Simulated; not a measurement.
VGe$_{2}$N$_{4}$: collinear spin orders tried at one geometry (relaxed with r²SCAN+D4), each a single point on a coarse k-mesh and not all checked for lower states; arrows give the direction of each atom's spin.

A (0 0 0 ↑ 0 0 0):
```yaml
crystal:
  lattice:
    - [2.97571, 0.00000, 0.00000]
    - [-1.48786, 2.57704, 0.00000]
    - [0.00000, 0.00000, 41.00000]
  atoms:
    - { symbol: N, position: [0.33333, 0.66667, 0.41210] }
    - { symbol: Ge, position: [0.66667, 0.33333, 0.42704] }
    - { symbol: N, position: [0.66667, 0.33333, 0.47235] }
    - { symbol: V, position: [0.00000, 0.00000, 0.50000] }
    - { symbol: N, position: [0.66667, 0.33333, 0.52765] }
    - { symbol: Ge, position: [0.66667, 0.33333, 0.57296] }
    - { symbol: N, position: [0.33333, 0.66667, 0.58790] }
```

B (0 0 0 ↑ 0 0 0 0 0 0 ↓ 0 0 0):
```yaml
crystal:
  lattice:
    - [2.97571, 0.00000, 0.00000]
    - [0.00000, 5.15409, 0.00000]
    - [0.00000, 0.00000, 41.00000]
  atoms:
    - { symbol: N, position: [0.50000, 0.16667, 0.41210] }
    - { symbol: Ge, position: [0.00000, 0.33333, 0.42704] }
    - { symbol: N, position: [0.00000, 0.33333, 0.47235] }
    - { symbol: V, position: [0.00000, 0.00000, 0.50000] }
    - { symbol: N, position: [0.00000, 0.33333, 0.52765] }
    - { symbol: Ge, position: [0.00000, 0.33333, 0.57296] }
    - { symbol: N, position: [0.50000, 0.16667, 0.58790] }
    - { symbol: N, position: [0.00000, 0.66667, 0.41210] }
    - { symbol: Ge, position: [0.50000, 0.83333, 0.42704] }
    - { symbol: N, position: [0.50000, 0.83333, 0.47235] }
    - { symbol: V, position: [0.50000, 0.50000, 0.50000] }
    - { symbol: N, position: [0.50000, 0.83333, 0.52765] }
    - { symbol: Ge, position: [0.50000, 0.83333, 0.57296] }
    - { symbol: N, position: [0.00000, 0.66667, 0.58790] }
```

Put the candidates in order of energy, lowest first, for plane-wave PAW r²SCAN+D4.

A (0 meV/atom), B (15 meV/atom)

Space group P-6m2 (MA2Z4 (prismatic core, outer Z over the empty site)-type). The layer was typed in or built on a layer type; whether it exists free-standing was not checked. The cell was relaxed with r²SCAN+D4 under the symmetry of its start; whether a distortion lowers the energy is not shown. The runs shown start from the spins given; the last run of the workflow is ferromagnetic, chosen from 2 collinear starts compared on coarse meshes (ties went to the first, and starts can fall back to one state), not a proven ground state. No Hubbard U is applied.

Potentials: the later of the program's two PAW sets.
